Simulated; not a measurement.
A starting guess for AlGa$_{3}$As$_{4}$:

```xyz
8
Lattice="3.9987 0.0000 0.0000 0.0000 3.9987 0.0000 0.0000 0.0000 11.3100" Properties=species:S:1:pos:R:3 pbc="T T T"
Ga     0.0000     0.0000     8.4863
As     1.9993     0.0000     9.8991
Ga     1.9993     1.9993     0.0000
As     0.0000     1.9993     1.4109
Ga     0.0000     0.0000     2.8237
As     1.9993     0.0000     4.2403
Al     1.9993     1.9993     5.6550
As     0.0000     1.9993     7.0697
```

Task: What pressure and largest force component does r²SCAN (plane waves, PAW) find here?

Result: 0.5 GPa and 0.03 eV/Å.

Task: Cell and atoms are relaxed under the start's symmetry. What changes?

Result: The volume grows by 0.7 % and the energy changes by 0 meV/atom; space group P-4m2. Structure at the end of this first relaxation, on a coarse k-mesh:
```xyz
8
Lattice="4.0119 0.0000 0.0000 0.0000 4.0119 0.0000 0.0000 0.0000 11.3178" Properties=species:S:1:pos:R:3 pbc="T T T"
Ga     0.0000     0.0000     8.4915
As     2.0059     0.0000     9.9050
Ga     2.0059     2.0059     0.0000
As     0.0000     2.0059     1.4128
Ga     0.0000     0.0000     2.8263
As     2.0059     0.0000     4.2463
Al     2.0059     2.0059     5.6589
As     0.0000     2.0059     7.0715
```

The start of the workflow was typed in or built on a structure type; neither database checked (COD, Materials Project) lists it. Its standing as an ambient phase is unchecked. Symmetry was held in the r²SCAN relaxation; its stability against distortions is not shown here.

Potentials: the earlier of the program's two PAW sets. The files were generated under PBE; for other functionals the program regenerates the frozen cores, and for LDA and PBEsol the local potential too.
